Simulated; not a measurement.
Relaxed MoP (WC type, space group P-6m2):

```
CELL_PARAMETERS angstrom
      6.41255     0.00000     0.00000
     -1.60314     2.77671     0.00000
      0.00000     0.00000     3.17380
ATOMIC_POSITIONS crystal
  Mo 0.00000 0.00000 0.00000
  Mo 0.50000 0.00000 0.00000
  P  0.33333 0.33333 0.50000
  P  0.83333 0.33333 0.50000
```

All values below come from PBEsol (plane waves to 420 eV, PAW, scalar-relativistic). k mesh 13×13×12 (Γ-centred), Fermi-Dirac smearing 0.05 eV. With partly filled bands, energies and forces of such displacements shift with the k mesh and the smearing. MoP is run without spin polarisation. MoP was relaxed with its symmetry unable to fall.

One atom of the cell was then moved (with its periodic images), all else fixed, and the forces (eV/Å) came out as:

| atom | Fx | Fy | Fz |
|---|---|---|---|
| Mo1 | 1.112 | 0.060 | 0.000 |
| Mo2 | -6.558 | -1.841 | 0.000 |
| P3 | 1.880 | -0.549 | 0.000 |
| P4 | 3.566 | 2.330 | 0.000 |

Task: Which atom was moved, and by which vector (Å)?

Result: Mo2, by (0.39, 0.00, 0.00), 0.39 Å in all.

(A displaced cell: forces are minus the slopes of the energy, force constants its curvatures, and phonons follow from these.)
